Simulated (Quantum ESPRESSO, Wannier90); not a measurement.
## Tight-binding from DFT: NbN (P-6m2)

```xyz
2
Lattice="2.9721 0.0000 0.0000 -1.4860 2.5739 0.0000 0.0000 0.0000 2.8997" Properties=species:S:1:pos:R:3 pbc="T T T"
Nb    -1.4860     0.8580     1.4498
N      1.4860    -0.8580     0.0000
```

Structure: Materials Project mp-2634, symmetrised, not relaxed again. COD (Crystallography Open Database) has the formula in 4 space groups, this one among them (matched by group alone). Method: LDA plane waves in Quantum ESPRESSO 7.5 (PseudoDojo norm-conserving files, 68 Ry, no spin polarisation, no spin-orbit coupling), Bloch states on a 12×12×10 mesh through Γ, Wannier90 4.0.1. Density: 12×12×10 mesh, cold smearing 0.01 Ry.

A tight-binding model is made by disentanglement and projection with no localisation steps (num_iter = 0), so the 8 orbitals stay atom-like: hydrogen-like Nb: d; N: p, axes along x, y, z; frozen window up to 1.50 eV relative to the Fermi level. It follows pw.x to 1.2 meV rms for states up to 1.0 eV relative to the Fermi level. Matrix elements depend on this choice of orbitals and windows.

The 45 largest hoppings ⟨m,0|H|n,R⟩ between different sites (one of each Hermitian pair; signs follow the real orbitals' lobes; the list may end inside a set of equal values):

```tsv
m	n	R	distance of the centres (Å)	t (eV)
N2 py	Nb1 dyz	1 0 -1	2.24	1.665
N2 py	Nb1 dyz	1 0 0	2.24	-1.665
N2 pz	Nb1 dyz	1 0 -1	2.25	-1.188
N2 pz	Nb1 dyz	1 0 0	2.25	-1.188
Nb1 dz2	Nb1 dz2	0 0 1	2.90	-1.178
Nb1 dxz	N2 px	0 1 0	2.24	-1.080
Nb1 dxz	N2 px	0 1 1	2.24	1.080
N2 px	Nb1 dxz	1 -1 -1	2.24	1.080
N2 px	Nb1 dxz	1 -1 0	2.24	-1.080
Nb1 dxz	N2 pz	0 1 0	2.25	1.029
Nb1 dxz	N2 pz	0 1 1	2.25	1.029
N2 pz	Nb1 dxz	1 -1 -1	2.25	-1.029
N2 pz	Nb1 dxz	1 -1 0	2.25	-1.029
Nb1 dyz	N2 px	0 1 0	2.24	-1.014
Nb1 dyz	N2 px	0 1 1	2.24	1.014
Nb1 dxz	N2 py	0 1 0	2.25	-1.014
Nb1 dxz	N2 py	0 1 1	2.25	1.014
N2 px	Nb1 dyz	1 -1 -1	2.24	-1.014
N2 px	Nb1 dyz	1 -1 0	2.24	1.014
N2 py	Nb1 dxz	1 -1 -1	2.25	-1.014
N2 py	Nb1 dxz	1 -1 0	2.25	1.014
N2 px	Nb1 dxy	1 0 -1	2.16	0.984
N2 px	Nb1 dxy	1 0 0	2.16	0.984
N2 pz	Nb1 dx2-y2	1 0 -1	2.34	-0.915
N2 pz	Nb1 dx2-y2	1 0 0	2.34	0.915
Nb1 dx2-y2	Nb1 dxy	0 1 0	2.75	-0.906
Nb1 dx2-y2	Nb1 dxy	1 1 0	2.75	0.906
Nb1 dx2-y2	N2 py	0 1 0	2.21	0.867
Nb1 dx2-y2	N2 py	0 1 1	2.21	0.867
N2 py	Nb1 dx2-y2	1 -1 -1	2.21	0.867
N2 py	Nb1 dx2-y2	1 -1 0	2.21	0.867
Nb1 dx2-y2	Nb1 dx2-y2	1 0 0	2.97	-0.864
Nb1 dxy	N2 pz	0 1 0	2.30	-0.792
Nb1 dxy	N2 pz	0 1 1	2.30	0.792
N2 pz	Nb1 dxy	1 -1 -1	2.30	-0.792
N2 pz	Nb1 dxy	1 -1 0	2.30	0.792
N2 py	Nb1 dz2	1 0 -1	2.24	-0.733
N2 py	Nb1 dz2	1 0 0	2.24	-0.733
N2 px	Nb1 dxz	1 0 -1	2.26	-0.676
N2 px	Nb1 dxz	1 0 0	2.26	0.676
N2 pz	N2 pz	0 0 1	2.90	0.665
Nb1 dz2	N2 px	0 1 0	2.24	0.635
Nb1 dz2	N2 px	0 1 1	2.24	0.635
N2 px	Nb1 dz2	1 -1 -1	2.24	-0.635
N2 px	Nb1 dz2	1 -1 0	2.24	-0.635
```
